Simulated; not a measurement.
Input:

Input:
```yaml
crystal:
  lattice:
    - [-2.7930319398, 2.7930319398, 5.2310450013]
    - [2.7930319398, -2.7930319398, 5.2310450013]
    - [2.7930319398, 2.7930319398, -5.2310450013]
  atoms:
    - { symbol: Cd, position: [0.75, 0.25, 0.5] }
    - { symbol: Cd, position: [0.0, 0.0, 0.0] }
    - { symbol: Si, position: [0.25, 0.75, 0.5] }
    - { symbol: Si, position: [0.5, 0.5, 0.0] }
    - { symbol: P, position: [0.1658206224, 0.125, 0.5408206224] }
    - { symbol: P, position: [0.5841793776, 0.625, 0.4591793776] }
    - { symbol: P, position: [0.375, 0.8341793776, 0.9591793776] }
    - { symbol: P, position: [0.875, 0.4158206224, 0.0408206224] }
kpoints:
  mp_grid: { grid: [7, 7, 7] }
basis: { xc_grid: 2 }
hamiltonian:
  xc: lda
  pseudopotentials: { kind: paw }
scf:
  occupations: { method: gaussian, width: 0.01 }
relax:
  f_tol: 0.002
  max_steps: 60
  cell: { stress_tol: 0.008 }
output: { eigenvalues: true }
```

Output (shortened):

```
Pseudopotential: Cd, paw, valence charge 20
Pseudopotential: Si, paw, valence charge 4
Pseudopotential: P, paw, valence charge 5
Functional definition: SPW92
Crystal: 8 atoms, lattice volume = 163.230 Å³
Basis set: ecut = 420 eV, 3161 PW (Γ), exchange–correlation on 90×90×90 points (8 copies of the dense FFT grid, shifted against one another)
Bands: 42, of which v1, the nominal top of the filled ones, is band 34 counted from 1 (33 counted from 0)
Symmetry: 8 space group operations
Space group: I-42d (ITA 122), of the structure as read, at distance tolerance 5.5e-5 Å
k-points: 40 of 343 (time reversal used)
SCF iter   1: F=—  HF=-20358.646816 eV  |F-HF|=—  |Δ(HF+E_count)|=         —  Δρ=6.79e-3  dr2=5.78e-2  ethr=1.77e-3  ⟨swp⟩=9.2  Hψ=8429  notcnv=0
preconditioner: auto → Resta (q_TF=auto, 2.358 Å⁻¹)
SCF iter   2: F=—  HF=-20358.629662 eV  |F-HF|=—  |Δ(HF+E_count)|=   1.72e-2  Δρ=2.90e-3  dr2=1.19e-2  ethr=8.50e-5  ⟨swp⟩=2.1  Hψ=3090  notcnv=0  defer=106
SCF iter   3: F=—  HF=-20358.626571 eV  |F-HF|=—  |Δ(HF+E_count)|=   3.09e-3  Δρ=9.68e-4  dr2=1.55e-3  ethr=1.76e-5  ⟨swp⟩=2.4  Hψ=2034  notcnv=0  defer=106
SCF iter   4: F=—  HF=-20358.626194 eV  |F-HF|=—  |Δ(HF+E_count)|=   3.77e-4  Δρ=1.67e-4  dr2=3.97e-5  ethr=2.28e-6  ⟨swp⟩=3.0  Hψ=2987  notcnv=0  defer=106
SCF iter   5: F=—  HF=-20358.626278 eV  |F-HF|=—  |Δ(HF+E_count)|=   8.40e-5  Δρ=4.22e-5  dr2=3.68e-6  ethr=5.84e-8  ⟨swp⟩=2.9  Hψ=2594  notcnv=0  defer=106
SCF iter   6: F=—  HF=-20358.626278 eV  |F-HF|=—  |Δ(HF+E_count)|=   1.29e-7  Δρ=8.06e-6  dr2=1.00e-7  ethr=1.47e-10  ⟨swp⟩=11.6  Hψ=9384  notcnv=0
SCF iter   7: F=-20358.626278 eV  HF=-20358.626278 eV  |F-HF|=1.95e-9  |Δ(HF+E_count)|=   2.31e-8  Δρ=1.71e-6  dr2=4.62e-9  ethr=1.47e-10  ⟨swp⟩=4.1  Hψ=5428  notcnv=0
SCF 1 converged in 7 iterations: F = -20358.626278 eV  dr2 = 4.62e-9
relax step   1: F+E_penalty+E_count = -20358.62627794 eV  Δ(F+E_penalty+E_count) = +0.000e0 eV  max|allowed force component| = 8.065e-3 eV/Å  Δτ_max = 0.0000 Å  P = -0.010 GPa  Ω = 163.230 Å³  (7 SCF iters, dr2 threshold 1.00e-7 eV, accepted)
Crystal: 8 atoms, lattice volume = 163.233 Å³
iter 1 solved again at ethr=2.30e-9 eV; its pass at ethr=3.10e-3 eV (dr2=1.56e-6 eV) is discarded
SCF iter   1: F=—  HF=-20358.626288 eV  |F-HF|=—  |Δ(HF+E_count)|=         —  Δρ=3.13e-5  dr2=1.68e-6  ethr=2.30e-9  ⟨swp⟩=3.0  Hψ=8201  notcnv=0
preconditioner: auto → Resta (q_TF=auto, 2.358 Å⁻¹)
SCF iter   2: F=—  HF=-20358.626288 eV  |F-HF|=—  |Δ(HF+E_count)|=   3.41e-7  Δρ=1.58e-5  dr2=3.82e-7  ethr=2.30e-9  ⟨swp⟩=2.6  Hψ=2453  notcnv=0
SCF iter   3: F=—  HF=-20358.626288 eV  |F-HF|=—  |Δ(HF+E_count)|=   7.80e-8  Δρ=3.14e-6  dr2=1.03e-8  ethr=5.62e-10  ⟨swp⟩=2.0  Hψ=2079  notcnv=0
SCF iter   4: F=-20358.626288 eV  HF=-20358.626288 eV  |F-HF|=1.71e-10  |Δ(HF+E_count)|=   1.94e-9  Δρ=8.83e-7  dr2=9.12e-10  ethr=5.98e-12  ⟨swp⟩=6.0  Hψ=7027  notcnv=0
SCF 2 converged in 4 iterations: F = -20358.626288 eV  dr2 = 9.12e-10
relax step   2: F+E_penalty+E_count = -20358.62628806 eV  Δ(F+E_penalty+E_count) = -1.012e-5 eV  max|allowed force component| = 2.154e-3 eV/Å  Δτ_max = 0.0005 Å  P = -0.009 GPa  Ω = 163.233 Å³  energy of the carried Pulay correction = -7.734e-7 eV  (4 SCF …
Crystal: 8 atoms, lattice volume = 163.213 Å³
iter 1 solved again at ethr=1.12e-9 eV; its pass at ethr=3.10e-3 eV (dr2=7.65e-7 eV) is discarded
SCF iter   1: F=—  HF=-20358.626295 eV  |F-HF|=—  |Δ(HF+E_count)|=         —  Δρ=1.66e-5  dr2=7.67e-7  ethr=1.12e-9  ⟨swp⟩=3.0  Hψ=8036  notcnv=0
preconditioner: auto → Resta (q_TF=auto, 2.358 Å⁻¹)
SCF iter   2: F=—  HF=-20358.626295 eV  |F-HF|=—  |Δ(HF+E_count)|=   1.78e-7  Δρ=8.73e-6  dr2=1.75e-7  ethr=1.12e-9  ⟨swp⟩=2.0  Hψ=1986  notcnv=0
SCF iter   3: F=—  HF=-20358.626295 eV  |F-HF|=—  |Δ(HF+E_count)|=   4.77e-8  Δρ=1.98e-6  dr2=5.21e-9  ethr=2.57e-10  ⟨swp⟩=2.2  Hψ=2311  notcnv=0
SCF iter   4: F=—  HF=-20358.626295 eV  |F-HF|=—  |Δ(HF+E_count)|=   1.51e-9  Δρ=6.52e-7  dr2=7.47e-10  ethr=1.00e-12  ⟨swp⟩=7.0  Hψ=7830  notcnv=0
SCF iter   5: F=-20358.626295 eV  HF=-20358.626295 eV  |F-HF|=3.64e-12  |Δ(HF+E_count)|=  8.37e-11  Δρ=1.43e-7  dr2=3.54e-11  ethr=1.00e-12  ⟨swp⟩=4.0  Hψ=5510  notcnv=0
SCF 3 converged in 5 iterations: F = -20358.626295 eV  dr2 = 3.54e-11
relax step   3: F+E_penalty+E_count = -20358.62629459 eV  Δ(F+E_penalty+E_count) = -6.529e-6 eV  max|allowed force component| = 9.039e-6 eV/Å  Δτ_max = 0.0002 Å  P = +0.002 GPa  Ω = 163.213 Å³  energy of the carried Pulay correction = +4.189e-6 eV  (5 SCF …
Crystal: 8 atoms, lattice volume = 163.213 Å³
iter 1 solved again at ethr=1.46e-7 eV; its pass at ethr=3.10e-3 eV (dr2=9.90e-5 eV) is discarded
SCF iter   1: F=—  HF=-20358.626185 eV  |F-HF|=—  |Δ(HF+E_count)|=         —  Δρ=1.43e-6  dr2=2.86e-9  ethr=1.46e-7  ⟨swp⟩=4.1  Hψ=13331  notcnv=0
preconditioner: auto → Resta (q_TF=auto, 2.358 Å⁻¹)
SCF iter   2: F=—  HF=-20358.626286 eV  |F-HF|=—  |Δ(HF+E_count)|=   1.01e-4  Δρ=7.09e-7  dr2=8.77e-10  ethr=4.20e-12  ⟨swp⟩=4.6  Hψ=4816  notcnv=0
SCF iter   3: F=—  HF=-20358.626286 eV  |F-HF|=—  |Δ(HF+E_count)|=  1.78e-10  Δρ=4.66e-7  dr2=3.45e-10  ethr=1.29e-12  ⟨swp⟩=1.6  Hψ=1755  notcnv=0
SCF iter   4: F=—  HF=-20358.626286 eV  |F-HF|=—  |Δ(HF+E_count)|=  8.73e-11  Δρ=1.57e-7  dr2=3.51e-11  ethr=1.00e-12  ⟨swp⟩=1.8  Hψ=1852  notcnv=0
SCF iter   5: F=—  HF=-20358.626286 eV  |F-HF|=—  |Δ(HF+E_count)|=  3.64e-12  Δρ=6.45e-8  dr2=8.44e-12  ethr=1.00e-12  ⟨swp⟩=1.0  Hψ=1681  notcnv=0
SCF iter   6: F=-20358.626286 eV  HF=-20358.626286 eV  |F-HF|=3.64e-12  |Δ(HF+E_count)|=    0.00e0  Δρ=1.87e-8  dr2=7.41e-13  ethr=1.00e-12  ⟨swp⟩=7.2  Hψ=7984  notcnv=0
SCF 4 converged in 6 iterations: F = -20358.626286 eV  dr2 = 7.41e-13
relax step   4: F+E_penalty+E_count = -20358.62628611 eV  Δ(F+E_penalty+E_count) = +8.479e-6 eV  max|allowed force component| = 8.958e-6 eV/Å  Δτ_max = 0.0000 Å  P = +0.002 GPa  Ω = 163.213 Å³  stress off target by 2.02e-3 GPa  SCF on the basis re-selected at …
basis re-selected at this cell: Δ(F+E_penalty+E_count) = +8.479e-6 eV, ΔP =  0.000 GPa vs the last step
the relaxation is at rest under the 8 symmetry operations that the run kept from its start: a minimum is not shown …
SCF converged after 6 iterations
Stability not checked: this state was not tested for a lower state beside it, because too few of the mixer's solves of this state at the end of the SCF gave a …
Free energy (F): -20358.626286 eV
Harris-Foulkes:  -20358.626286 eV  (|F-HF|=3.64e-12)
Internal energy: -20358.626286 eV  (E = F + TS)
E sigma→0 (E₀):  -20358.626286 eV
Fermi energy:    8.456964 eV
--- Per-component energies (eV) ---
  E_band       = -959.793104
  E_kinetic    = 1378.834879
  E_local      = -8852.515408  (includes V_loc(G=0)·N_el)
  E_nonlocal   = 273.620977
  E_hartree    = 4071.107561
  E_xc         = -708.953632
  E_vxc        = -785.250626  (∫ρ·V_xc dr)
  E_paw        = -11024.392884  (= ΣΔE_a)
  E_vpaw       = -1116.698028  (= ΣTr[D̂ρ^β])
  E_aug_tail   = 0.000044  (compensation charges beyond the density's cutoff)
  E_ewald      = -5498.499028
  E_core_change = 2.171205  (= ΣΔE_core)
  E_smearing   =  0.000000  (= −TS)
  E_closure    =  0.000000  (closes the sum)
  Σ components = -20358.626286   (vs F -20358.626286, Δ=0.00e0)
  [band-id]    e_kinetic+e_local+e_nonlocal+2·e_hartree+e_vxc+e_vpaw+e_augmentation_tail = -959.793039   (vs E_band -959.793104, Δ=6.48e-5)
--- Forces (eV/Å), atoms counted from 1 ---
  atom   1  Cd     0.00000000     0.00000000     0.00000000
  atom   2  Cd     0.00000000     0.00000000     0.00000000
  atom   3  Si     0.00000000     0.00000000     0.00000000
  atom   4  Si     0.00000000     0.00000000     0.00000000
  atom   5  P      0.00000000    -0.00000896     0.00000000
  atom   6  P      0.00000000     0.00000896     0.00000000
  atom   7  P      0.00000896     0.00000000     0.00000000
  atom   8  P     -0.00000896     0.00000000     0.00000000
  max |Σ_I F_I| component: 1.55e-16 eV/Å
--- Stress (GPa, compression-positive) ---
        0.002024       0.000000       0.000000
        0.000000       0.002024       0.000000
        0.000000       0.000000       0.001893
  P = ⅓ Tr σ = 0.0020 GPa (0.020 kbar)
--- Band table (eV; the first three rows and the last of 40) ---
  k-point 0: bands = ["-94.0489", "-94.0489", "-55.2049", "-55.2040", "-55.1783", "-55.1783", "-55.1779", "-55.1779", "-5.0507", "-2.5103", "-2.4897", "-2.4897", "-1.0210", "-0.4880", "-0.4046", "-0.4046", "-0.3443", "-0.2223", "-0.1316", "-0.1108", "0.1308", …
  k-point 1: bands = ["-94.0489", "-94.0489", "-55.2049", "-55.2041", "-55.1783", "-55.1783", "-55.1779", "-55.1779", "-4.9311", "-2.7305", "-2.5568", "-2.5230", "-0.8641", "-0.5126", "-0.4331", "-0.4077", "-0.3251", "-0.2283", "-0.2231", "-0.1444", "0.0933", …
  k-point 2: bands = ["-94.0489", "-94.0489", "-55.2048", "-55.2042", "-55.1783", "-55.1783", "-55.1780", "-55.1780", "-4.6050", "-3.2117", "-2.6802", "-2.5667", "-0.5766", "-0.5558", "-0.4445", "-0.4073", "-0.2964", "-0.2771", "-0.2313", "-0.1818", …
  k-point 39: bands = ["-94.0489", "-94.0489", "-55.2045", "-55.2045", "-55.1784", "-55.1784", "-55.1779", "-55.1778", "-4.1368", "-4.0773", "-2.5784", "-2.4996", "-0.6495", "-0.6329", "-0.3603", "-0.3438", "-0.3088", "-0.2515", "-0.2268", "-0.1631", …
--- Relaxed structure (3 steps of the walk, 3 accepted, 1 SCFs on fresh bases) ---
  F+E_penalty+E_count = -20358.62628611 eV   max|allowed force component| = 8.958e-6 eV/Å   (the final SCF, on the basis selected at the relaxed cell)
  cell:  # Å, volume = 163.2134 Å³
    - [-2.793216215813261, 2.793216215813261, 5.229818791582543]
    - [2.793216215813261, -2.793216215813261, 5.229818791582543]
    - [2.793216215813261, 2.793216215813261, -5.229818791582543]
  atoms:
    - { symbol: Cd, position: [0.75, 0.2500000000000001, 0.5] }
    - { symbol: Cd, position: [0.0, 0.0, 0.0] }
    - { symbol: Si, position: [0.2500000000000001, 0.75, 0.5] }
    - { symbol: Si, position: [0.5000000000000001, 0.5000000000000001, 0.0] }
    - { symbol: P, position: [0.1659432595611362, 0.12499999999999997, 0.5409432595611362] }
    - { symbol: P, position: [0.5840567404388639, 0.625, 0.4590567404388639] }
    - { symbol: P, position: [0.37500000000000017, 0.834056740438864, 0.9590567404388639] }
    - { symbol: P, position: [0.875, 0.4159432595611361, 0.04094325956113612] }
```

Cost: about 100 core-seconds (a rough figure) on shared cores.

The LDA relaxation kept the symmetry of its start. Scalar-relativistic: spin–orbit coupling is off unless named, which matters more the heavier the elements.

Potentials: the later of the program's two PAW sets.

The program is a plane-wave DFT code.
